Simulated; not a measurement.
ZrCl4 (P2/c), relaxed with LDA (plane waves, PAW): a = 6.1441 Å, b = 7.1462 Å, c = 6.0749 Å, α = γ = 90.00°, β = 109.18°.

| Quantity | Result |
|---|---|
| gap (eV) | 3.34 |
| ΔH_f (eV/atom) | -1.77 |
| electron conductivity mass (mₑ) | 2.4 |

The same phase is relaxed and computed with r²SCAN+D4 in the same code. What are the cell and these values now?

a = 6.365 Å, b = 7.478 Å, c = 6.278 Å, α = 90.00°, β = 108.88°, γ = 90.00°.

- gap (eV): 4.05
- ΔH_f (eV/atom): -2.03
- electron conductivity mass (mₑ): 5.1

Standing as an ambient phase not checked: ZrCl4, P2/c (Zr on 2e, Cl on 4g, Cl on 4g). Weakly bound layers, chains or molecules computed without a dispersion correction, so cells and soft constants are ill determined: ZrCl4, P2/c (Zr on 2e, Cl on 4g, Cl on 4g) with LDA. All cells were relaxed under the symmetry of their starts (and spin orders); stability against distortions was not tested throughout. Rows with no word on spin ran without spin polarisation. Scalar-relativistic: spin–orbit coupling is off unless named, which matters more the heavier the elements.

Potentials: the later of the program's two PAW sets.

The program is a plane-wave DFT code.

Formation energies count from the lowest solids of the elements computed at the same level, not from gases.
